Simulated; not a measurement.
## PaAl in the CsCl-type structure

Level of theory: DFT, PBE+U (U_eff = 3 eV on Pa 5f), scalar-relativistic, collinear spin; plane waves to 420 eV with PAW datasets, Γ-centred 8×8×8 mesh, 0.05 eV Gaussian smearing; PAW files: the program's generated set soft_2.

```xyz
2
Lattice="3.6628 0.0000 0.0000 0.0000 3.6628 0.0000 0.0000 0.0000 3.6628" Properties=species:S:1:pos:R:3 pbc="T T T"
Pa    0.0000    0.0000    0.0000
Al    1.8314    1.8314    1.8314
```

The start was a prototype's sites filled with these elements, not a measured cell.

Magnetic state: ferromagnetic, site spin moments Pa 1.11; Al 0.09 μB.

The cell above was scaled in volume, its shape and atoms being fixed by the lattice's symmetry. Energies are counted from the cell above.

```json
{"V (Å³/atom)": "23.22", "ΔE (meV/atom)": "19.2", "P (GPa)": "4.8", "largest moment (μB)": "1.06"}
{"V (Å³/atom)": "23.59", "ΔE (meV/atom)": "9.9", "P (GPa)": "3.3", "largest moment (μB)": "1.07"}
{"V (Å³/atom)": "24.08", "ΔE (meV/atom)": "2.4", "P (GPa)": "1.6", "largest moment (μB)": "1.09"}
{"V (Å³/atom)": "24.57", "ΔE (meV/atom)": "0.0", "P (GPa)": "0.0", "largest moment (μB)": "1.11"}
{"V (Å³/atom)": "25.06", "ΔE (meV/atom)": "2.3", "P (GPa)": "-1.5", "largest moment (μB)": "1.13"}
{"V (Å³/atom)": "25.55", "ΔE (meV/atom)": "9.0", "P (GPa)": "-2.9", "largest moment (μB)": "1.14"}
{"V (Å³/atom)": "26.29", "ΔE (meV/atom)": "26.5", "P (GPa)": "-4.7", "largest moment (μB)": "1.15"}
{"V (Å³/atom)": "27.03", "ΔE (meV/atom)": "51.8", "P (GPa)": "-6.2", "largest moment (μB)": "1.17"}
```

Problem. What do the points give for the equilibrium volume, the bulk modulus and its pressure derivative (third-order Birch–Murnaghan)?

Solution. V0 = 24.56 Å³/atom, B0 = 77 GPa, B0′ = 3.3.

B0·V0 = 77.1 GPa × 24.56 Å³ = 11.82 eV/atom sets the scale: near the minimum ΔE ≈ ½ B0 V0 x², with x = V/V0 − 1, and a pressure of 0.8 GPa squeezes the volume by about 1 %. At the ends of the curve: x = −5.5 % predicts 17.7 meV/atom and the run gives 19.2; x = +10.0 % predicts 59.4 meV/atom and the run gives 51.8. The lopsidedness is anharmonic: atoms resist being pushed together more than being pulled apart.

The moment grows with the volume: wider spacing narrows the bands, and exchange then polarises them more fully.

Open d and f shells can converge to several self-consistent states; this is the one that the run reached. These numbers lack spin–orbit coupling. Site moments are of spin, integrated over atomic spheres. Outside insulating oxides and halides a U of this size tends to overlocalise the f electrons and swell the cell by several per cent or more; the magnetism that it makes in a metal isn't a prediction either. The moments were started parallel, and the real magnetic order may be another.

Timing: 8 of the runs behind this (inputs of 2 atoms) took 5.4 to 19 s of wall time each (median 8.1 s), on 2 threads (processor not recorded). The program was a development build.
